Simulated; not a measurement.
SrTiO3:
```xyz
5
Lattice="3.8548 0.0000 0.0000 0.0000 3.8548 0.0000 0.0000 0.0000 3.8548" Properties=species:S:1:pos:R:3 pbc="T T T"
Sr     0.0000     0.0000     0.0000
Ti     1.9274     1.9274     1.9274
O      1.9274     0.0000     1.9274
O      0.0000     1.9274     1.9274
O      1.9274     1.9274     0.0000
```

Cartesian axes are those of the cell as given.

**Question.** Give the high-frequency dielectric tensor and the Born effective charge tensors of the independent atoms from DFPT, the unnamed program at the LDA level (PAW).

**Answer.** 
ε∞:
```
6.30  0.00  0.00
0.00  6.30  0.00
0.00  0.00  6.30
```
Z* of atom 1 (Sr), rows: field, columns: displacement, in e:
```
2.56  0.00  0.00
0.00  2.56  0.00
0.00  0.00  2.56
```
Z* of atom 2 (Ti), rows: field, columns: displacement, in e:
```
7.32  0.00  0.00
0.00  7.32  0.00
0.00  0.00  7.32
```
Z* of atom 3 (O), rows: field, columns: displacement, in e:
```
-2.06   0.00   0.00
 0.00  -5.76   0.00
 0.00   0.00  -2.06
```

Space group Pm-3m (cubic perovskite). The cell was relaxed with LDA under the symmetry of its start. At this level the phase is dynamically unstable (imaginary phonons). The run is not spin-polarised. Spin–orbit coupling is left out wherever it is not named.

Potentials: the earlier of the program's two PAW sets. The files were generated under PBE; for other functionals the program regenerates the frozen cores, and for LDA and PBEsol the local potential too.
